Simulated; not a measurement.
AgI:
```yaml
crystal:
  lattice:
    - [0.00000, 2.99262, 2.99262]
    - [2.99262, 0.00000, 2.99262]
    - [2.99262, 2.99262, 0.00000]
  atoms:
    - { symbol: Ag, position: [0.00000, 0.00000, 0.00000] }
    - { symbol: I, position: [0.50000, 0.50000, 0.50000] }
```

Relaxed with PBEsol. Special points in fractions of this cell's reciprocal vectors: Γ (0.000, 0.000, 0.000); X (0.500, 0.000, 0.500); U (0.625, 0.250, 0.625); K (0.375, 0.375, 0.750); L (0.500, 0.500, 0.500); W (0.500, 0.250, 0.750).

List the band energies nearest the valence-band maximum at these points for plane-wave PAW PBEsol.

In eV from the valence-band maximum; about four levels below and three above (degenerate sets whole), none deeper than 8.9 eV; points with the same levels are listed once.

| k | below | above |
|---|---|---|
| Γ | -3.49 -3.49 -3.49 -1.54 -1.54 -1.54 | 0.94 8.08 8.08 8.08 |
| X | -3.13 -3.13 -2.90 -2.78 -2.78 | 0.38 5.32 9.49 |
| U | -3.18 -2.88 -2.65 -1.49 | 1.91 5.90 7.95 |
| L | -3.23 -3.23 -2.87 0.00 0.00 | 3.03 5.10 5.10 |
| W | -3.02 -2.84 -2.84 -2.23 | 3.13 5.82 6.87 6.87 |

Space group Fm-3m (rock salt). This is a known high-pressure phase of the composition, computed here at zero pressure and temperature. The cell was relaxed with PBEsol under the symmetry of its start; whether a distortion lowers the energy is not shown. The run is not spin-polarised. Scalar-relativistic: spin–orbit coupling is off unless named, which matters more the heavier the elements.

Potentials: the later of the program's two PAW sets.
